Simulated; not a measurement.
The calculation used an electronic-structure code, DFT PBE+D3(BJ), scalar-relativistic, plane waves, PAW. The final run on the 6-atom cell used 420 eV, a Γ-centred 12×12×1 mesh, 0.02 eV smearing and no spin polarisation.

Energies over the elements count from the elements' standard structures at the same level, with no fitted energy shifts. The references include grey tin.

Problem. Find a candidate two-dimensional narrow-gap semiconductor with formula SnPbS4, with a gap near 0.3 eV, a formation energy near −0.09 eV/atom and about 2.0 Å² per atom, in a cell of 6 atoms.

Solution. SnPbS4, layer group p3m1 (No. 69). Only a and b repeat, and vacuum parts the sheet from its images along c. Sn at height 1.47 Å has 6 S at 2.59–2.60 Å; Pb at height 7.19 Å has 6 S at 2.72 Å; S at height 2.94 Å has 3 Sn at 2.60 Å; S at height 0.00 Å has 3 Sn at 2.59 Å.

```yaml
crystal:
  periodic: [true, true, false]
  lattice:
    - [3.70675, 0.00000, 0.00000]
    - [-1.85337, 3.21014, 0.00000]
    - [0.00000, 0.00000, 41.23239]
  atoms:
    - { symbol: Sn, position: [0.00000, 0.00000, 0.20731] }
    - { symbol: Pb, position: [0.33333, 0.66667, 0.34613] }
    - { symbol: S, position: [0.66667, 0.33333, 0.24310] }
    - { symbol: S, position: [0.33333, 0.66667, 0.17172] }
    - { symbol: S, position: [0.00000, 0.00000, 0.30523] }
    - { symbol: S, position: [0.00000, 0.00000, 0.38671] }
```

* Area per atom: 1.98 Å²
* Thickness between the outermost nuclei: 8.86 Å
* Energy over the elements: −0.087 eV/atom
* Gap on the 12×12×1 mesh of the 6-atom cell: 0.30 eV

It was reached by relaxing an invented guess, and it needn't be the stable form of this composition. Other answers may fit too; this one was computed.

These runs have no spin–orbit coupling, which can matter for Pb. Kohn–Sham gaps at this level usually fall short of measured ones. The missing spin–orbit coupling can work the other way here. Small gaps are read on the mesh alone, and bands can cross between its points. Symmetry constrained the relaxation, so the result can be a saddle point.

Wall times with 6 atoms in the input, where recorded: PBE+D3(BJ) single point, 21 s; PBE+D3(BJ) cell relaxation (2 runs), 4.5 to 6.9 min each. They ran on one thread of AMD EPYC (Zen 3). Launch command: `dft run input.yaml --threads 1 --pin off --max-ram 2560MiB --backend cpu --events-out ev --progress --plain --runs-dir out`. Each time covers all that its run computed. The hosts were shared, and the program was a development build.
